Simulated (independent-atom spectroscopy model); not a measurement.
Microprobe k-ratios of Ca₄Bi₂O

Material: Ca₄Bi₂O, density 5.283 g/cm³ (from a DFT-relaxed cell). k-ratios are calculated against notional pure-element standards by Monte Carlo with 8000 tracks; absorption is included, secondary fluorescence is not, and H to Be give no line. Absorption of lines under 1 keV comes from tables that are poor there, so their k-ratios are uncertain by tens of per cent; lines near an edge of the matrix are ill-defined too.

Beam 20 keV at normal incidence, take-off angle 40°.

```tsv
line	mass share (%)	k-ratio	k / mass fraction	escaping fraction	mean depth (nm)
Ca Kα	27.0	0.236	0.87	0.68	500
Bi Mα	70.3	0.664	0.94	0.74	520
O Kα	2.7	0.00522	0.19	0.08	580
```

Run: 0.76 s of CPU time on 1 thread of Intel(R) Xeon(R) Processor @ 2.60GHz (shared host), peak memory 0.87 GiB. The time includes the standards where they had not yet been cached.
